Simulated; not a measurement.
A run. Input:

Input:
```yaml
crystal:
  lattice:
    - [4.9714305156, 0.0, 0.0]
    - [-2.4857152578, 4.3053851196, 0.0]
    - [0.0, 0.0, 3.1121094532]
  atoms:
    - { symbol: Zr, position: [0.0, 0.0, 0.0] }
    - { symbol: Zr, position: [0.6666666667, 0.3333333333, 0.5] }
    - { symbol: Zr, position: [0.3333333333, 0.6666666667, 0.5] }
kpoints:
  mp_grid: { grid: [10, 10, 13] }
hamiltonian:
  xc: pbesol
  pseudopotentials: { paw: { folder: ./paw }, kind: paw }
scf:
  occupations: { method: fermi_dirac, width: 0.1 }
phonons:
  method: dfpt
  response_accuracy: low
  eigenvectors: true
  rigid_motions: translations
```

Output (shortened):

```
Pseudopotential: Zr, paw, valence charge 12
Functional definition: PBEsol
Crystal: 3 atoms, lattice volume = 66.611 Å³
Basis set: ecut = 420 eV, 1325 PW (Γ), exchange–correlation on 72×72×48 points (8 copies of the dense FFT grid, shifted against one another)
Bands: 22, of which v1, the nominal top of the filled ones, is band 18 counted from 1 (17 counted from 0)
Symmetry: 24 space group operations
k-points: 217 of 1300 (irreducible under 4 space group operations, time reversal used)
SCF iter   1: F=—  HF=-12386.404377 eV  |F-HF|=—  |Δ(HF+E_count)|=         —  Δρ=3.17e-2  dr2=1.01e0  ethr=3.10e-3  ⟨swp⟩=4.3  Hψ=17308  notcnv=0
preconditioner: auto → none
SCF iter   2: F=—  HF=-12386.179431 eV  |F-HF|=—  |Δ(HF+E_count)|=   2.25e-1  Δρ=2.01e-2  dr2=4.25e-1  ethr=2.79e-3  ⟨swp⟩=2.0  Hψ=7004  notcnv=0
SCF iter   3: F=—  HF=-12386.052135 eV  |F-HF|=—  |Δ(HF+E_count)|=   1.27e-1  Δρ=2.72e-3  dr2=1.18e-2  ethr=1.18e-3  ⟨swp⟩=2.6  Hψ=8940  notcnv=0
SCF iter   4: F=—  HF=-12386.050712 eV  |F-HF|=—  |Δ(HF+E_count)|=   1.42e-3  Δρ=7.56e-4  dr2=9.38e-4  ethr=3.27e-5  ⟨swp⟩=2.0  Hψ=6028  notcnv=0
SCF iter   5: F=—  HF=-12386.050621 eV  |F-HF|=—  |Δ(HF+E_count)|=   9.17e-5  Δρ=2.26e-4  dr2=3.58e-5  ethr=2.60e-6  ⟨swp⟩=2.1  Hψ=6268  notcnv=0
SCF iter   6: F=—  HF=-12386.050612 eV  |F-HF|=—  |Δ(HF+E_count)|=   8.64e-6  Δρ=5.52e-5  dr2=1.56e-6  ethr=9.93e-8  ⟨swp⟩=2.1  Hψ=8679  notcnv=0
SCF iter   7: F=—  HF=-12386.050612 eV  |F-HF|=—  |Δ(HF+E_count)|=   4.88e-7  Δρ=9.33e-6  dr2=4.67e-8  ethr=4.34e-9  ⟨swp⟩=2.3  Hψ=8803  notcnv=0
SCF iter   8: F=—  HF=-12386.050612 eV  |F-HF|=—  |Δ(HF+E_count)|=   3.44e-9  Δρ=1.17e-6  dr2=5.78e-10  ethr=1.30e-10  ⟨swp⟩=2.3  Hψ=8947  notcnv=0
SCF iter   9: F=-12386.050612 eV  HF=-12386.050612 eV  |F-HF|=3.64e-12  |Δ(HF+E_count)|=  7.82e-11  Δρ=6.94e-8  dr2=2.00e-12  ethr=1.00e-12  ⟨swp⟩=4.0  Hψ=25182  notcnv=0
the search or the solves at the SCF's close seem to have found levels that the self-consistency loop had missed (the run counts 6) …
SCF 1 converged in 9 iterations: F = -12386.050612 eV  dr2 = 2.00e-12
DFPT response loops at Γ: preconditioner auto → Kerker (q_TF=auto, 2.462 Å⁻¹) (partly filled bands, converged f_vac=0.000) …
SCF converged after 9 iterations
Free energy (F): -12386.050612 eV
Harris-Foulkes:  -12386.050612 eV  (|F-HF|=3.64e-12)
Internal energy: -12385.954489 eV  (E = F + TS)
E sigma→0 (E₀):  -12386.002550 eV
Entropy (-TS):   -0.096123 eV (-32.041 meV/atom)
Fermi energy:    14.463662 eV
--- Per-component energies (eV) ---
  E_band       = -266.483654
  E_kinetic    = 950.072372
  E_local      = -1759.655401  (includes V_loc(G=0)·N_el)
  E_nonlocal   = 231.187513
  E_hartree    = 572.940006
  E_xc         = -461.176945
  E_vxc        = -547.485704  (∫ρ·V_xc dr)
  E_paw        = -8729.952860  (= ΣΔE_a)
  E_vpaw       = -286.482332  (= ΣTr[D̂ρ^β])
  E_aug_tail   = -0.000075  (compensation charges beyond the density's cutoff)
  E_ewald      = -3189.866263
  E_core_change = 0.497163  (= ΣΔE_core)
  E_smearing   = -0.096123  (= −TS)
  E_closure    =  0.000000  (closes the sum)
  Σ components = -12386.050612   (vs F -12386.050612, Δ=0.00e0)
  [band-id]    e_kinetic+e_local+e_nonlocal+2·e_hartree+e_vxc+e_vpaw+e_augmentation_tail = -266.483615   (vs E_band -266.483654, Δ=3.91e-5)
--- Band table (eV; the first three rows and the last of 217) ---
  k-point 0: bands = ["-34.1619", "-33.9132", "-33.6945", "-12.4123", "-12.4123", "-12.3559", "-12.3559", "-11.8760", "-11.5824", "-11.4656", "-11.4220", "-11.4220", "8.8985", "11.9962", "14.0086", "14.0086", "14.0563", "14.0563", "14.3086", "15.3487", "16.1596", "16.1596"]
  k-point 1: bands = ["-34.1567", "-33.9108", "-33.6908", "-12.4069", "-12.4069", "-12.3461", "-12.3461", "-11.9127", "-11.6284", "-11.5030", "-11.4242", "-11.4242", "9.0360", "12.1478", "13.8398", "13.8398", "13.9527", "13.9527", "14.5314", "15.5001", "16.0811", "16.0811"]
  k-point 2: bands = ["-34.1421", "-33.9041", "-33.6807", "-12.3920", "-12.3920", "-12.3187", "-12.3187", "-12.0126", "-11.7547", "-11.6055", "-11.4307", "-11.4307", "9.4288", "12.5581", "13.4152", "13.4152", "13.6785", "13.6785", "15.1852", "15.9554", "16.0199", "16.0199"]
  k-point 216: bands = ["-34.0675", "-33.7948", "-33.7136", "-12.6754", "-12.4743", "-12.3129", "-12.2223", "-12.0618", "-12.0240", "-11.9628", "-11.7072", "-11.3668", "11.5296", "12.1868", "12.9161", "13.1332", "13.4687", "13.7134", "14.7133", "15.2590", "15.5641", "16.2850"]
--- Phonons (Γ-DFPT): 4 representative perturbations + reference, on 217 of 1300 k-points (Σ response iterations 12) ---
  ASR residual: 5.071e-4 → 0.000e0 eV/Å²; symmetrization residual: 2.271e-5 eV/Å²
  ASR residual per site (eV/Å²): 5.07e-4 5.07e-4 5.07e-4
  Γ frequencies (cm⁻¹): 0.00 0.00 0.00 66.37 131.80 131.80 145.64 145.64 147.41
  non-analytic LO–TO correction: not included (Born effective charges unavailable; polar crystals: no LO–TO splitting at Γ)
```

Cost: very roughly 120 core-seconds on shared cores.

Space group P6/mmm. This is a known high-pressure phase of the composition, computed here at zero pressure and temperature. Symmetry was held in the PBEsol relaxation; of distortions, only those at the zone centre were tested. No spin polarisation was allowed. As this level gives no gap, phonon frequencies hold no LO–TO term and depend on the k-mesh and smearing (Fermi–Dirac, 0.1 eV here). Spin–orbit coupling is left out wherever it is not named.

Potentials: the earlier of the program's two PAW sets. The files were generated under PBE; for other functionals the program regenerates the frozen cores, and for LDA and PBEsol the local potential too.

The program is a plane-wave DFT code.
